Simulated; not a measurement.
Te$_{2}$W:
```cif
data_Te4W2
_chemical_formula_sum 'Te4 W2'
_space_group_name_H-M_alt 'P 1'
_space_group_IT_number 1
_cell_length_a 3.49987
_cell_length_b 3.49987
_cell_length_c 13.74063
_cell_angle_alpha 90.000
_cell_angle_beta 90.000
_cell_angle_gamma 120.000
loop_
_space_group_symop_operation_xyz
  'x, y, z'
loop_
_atom_site_label
_atom_site_type_symbol
_atom_site_fract_x
_atom_site_fract_y
_atom_site_fract_z
_atom_site_occupancy
Te1 Te 0.33333 0.66667 0.38286 1
Te2 Te 0.66667 0.33333 0.61714 1
Te3 Te 0.66667 0.33333 0.88286 1
Te4 Te 0.33333 0.66667 0.11714 1
W1 W 0.33333 0.66667 0.75000 1
W2 W 0.66667 0.33333 0.25000 1
```

Relaxed with PBE+D3(BJ).

Which orbitals make up the states near the band edges in PBE+D3(BJ) in a plane-wave PAW code?

Top 1 eV of the valence band: W 5d 53 %, Te 5p 41 %. Bottom 1 eV of the conduction band: W 5d 66 %, Te 5p 24 %, outside the projected shells 5 %. Projections are on Löwdin-orthogonalised atomic valence shells; empty p or d shells of many metals are not among them.

Tabulate the density of states.

States/eV per cell of 6 atoms, in 0.25 eV bins, energy from the valence-band maximum.

```tsv
E (eV)	total	Te 5p	W 5d	W 6s
-7.85	0.00	0.00	0.00	0.00
-7.60	0.00	0.00	0.00	0.00
-7.35	0.00	0.00	0.00	0.00
-7.10	0.00	0.00	0.00	0.00
-6.85	0.00	0.00	0.00	0.00
-6.60	0.09	0.06	0.01	0.01
-6.35	0.83	0.58	0.11	0.10
-6.10	1.73	1.21	0.22	0.20
-5.85	2.32	1.60	0.32	0.27
-5.60	3.61	2.42	0.59	0.40
-5.35	3.60	2.37	0.73	0.29
-5.10	5.65	4.06	1.22	0.12
-4.85	4.65	3.19	1.07	0.14
-4.60	3.04	2.00	0.63	0.17
-4.35	2.46	1.55	0.55	0.14
-4.10	4.93	3.16	1.26	0.16
-3.85	3.81	2.46	0.99	0.11
-3.60	5.92	3.56	1.73	0.16
-3.35	3.68	2.25	1.13	0.08
-3.10	4.60	2.82	1.47	0.06
-2.85	4.84	2.76	1.82	0.05
-2.60	4.98	2.53	2.23	0.04
-2.35	4.36	2.31	1.80	0.04
-2.10	7.48	4.31	2.67	0.07
-1.85	7.30	3.94	2.97	0.04
-1.60	7.16	3.76	2.99	0.06
-1.35	5.97	2.86	2.80	0.04
-1.10	3.38	1.21	2.05	0.01
-0.85	5.26	2.30	2.70	0.04
-0.60	6.80	2.74	3.64	0.13
-0.35	2.93	1.12	1.60	0.05
-0.10	0.63	0.20	0.38	0.01
0.15	0.00	0.00	0.00	0.00
0.40	0.00	0.00	0.00	0.00
0.65	0.01	0.00	0.01	0.00
0.90	0.85	0.23	0.53	0.01
1.15	2.85	0.64	1.91	0.08
1.40	4.59	1.10	3.02	0.12
1.65	6.49	1.46	4.52	0.16
1.90	10.13	2.30	6.85	0.41
2.15	5.40	1.87	2.98	0.14
2.40	6.37	2.62	3.12	0.09
2.65	5.66	2.53	2.50	0.10
2.90	4.01	1.84	1.43	0.29
3.15	3.08	1.34	1.05	0.27
3.40	6.93	3.11	2.50	0.47
3.65	3.64	1.37	1.11	0.55
3.90	3.66	1.48	1.09	0.49
4.15	2.75	1.08	0.79	0.36
4.40	2.44	0.76	0.49	0.54
4.65	2.20	0.67	0.47	0.42
4.90	1.81	0.49	0.31	0.39
5.15	1.52	0.32	0.13	0.38
```

Space group P6_3/mmc. The workflow started from a Materials Project entry (that database holds measured and hypothetical structures alike); the Crystallography Open Database copy checked does not list it. COD files the formula under space group No. 31, so this cell is another polymorph or a model. Whether it is the stable phase at ambient conditions was not checked. The cell was relaxed with PBE+D3(BJ) under the symmetry of its start; of distortions, only those at the zone centre were tested. No spin polarisation was allowed. Scalar-relativistic: spin–orbit coupling is off unless named, which matters more the heavier the elements.

Potentials: the later of the program's two PAW sets.
